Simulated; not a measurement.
YCo3B2:
```yaml
crystal:
  lattice:
    - [5.01344, 0.00000, 0.00000]
    - [-2.50672, 4.34177, 0.00000]
    - [0.00000, 0.00000, 3.00016]
  atoms:
    - { symbol: Y, position: [0.00000, 0.00000, 0.00000] }
    - { symbol: Co, position: [0.50000, 0.00000, 0.50000] }
    - { symbol: Co, position: [0.50000, 0.50000, 0.50000] }
    - { symbol: Co, position: [0.00000, 0.50000, 0.50000] }
    - { symbol: B, position: [0.33333, 0.66667, 0.00000] }
    - { symbol: B, position: [0.66667, 0.33333, 0.00000] }
```

Relaxed with PBE. Special points in fractions of this cell's reciprocal vectors: Γ (0.000, 0.000, 0.000); M (0.500, 0.000, 0.000); K (0.333, 0.333, 0.000); A (0.000, 0.000, 0.500); L (0.500, 0.000, 0.500); H (0.333, 0.333, 0.500).

List the band energies nearest the Fermi level at these points for plane-wave PAW PBE with spin–orbit coupling.

In eV from the Fermi level; about four levels below and three above (degenerate sets whole), none deeper than 8.9 eV; points with the same levels are listed once.

```tsv
k	below	above
Γ	-0.47 -0.47 -0.30 -0.30	0.57 0.57 1.35 1.35
M	-0.55 -0.55 -0.40 -0.40	0.83 0.83 1.35 1.35
K	-0.81 -0.81 -0.80 -0.80 -0.37 -0.37	0.85 0.85 1.47 1.47 1.48 1.48
A	-0.15 -0.15 -0.13 -0.13	0.58 0.58 4.12 4.12
L	-0.21 -0.21 -0.12 -0.12	0.09 0.09 1.45 1.45
H	-0.39 -0.39 -0.28 -0.28	0.21 0.21 1.64 1.64
```

Space group P6/mmm. The workflow started from a Materials Project entry (that database holds measured and hypothetical structures alike); the Crystallography Open Database files this formula in space group No. 191, but the cells were not matched. Whether it is the stable phase at ambient conditions was not checked. The PBE relaxation kept the symmetry of its start; of distortions, only those at the zone centre were tested. The workflow began spin-polarised and lost its moments.

Potentials: the later of the program's two PAW sets.
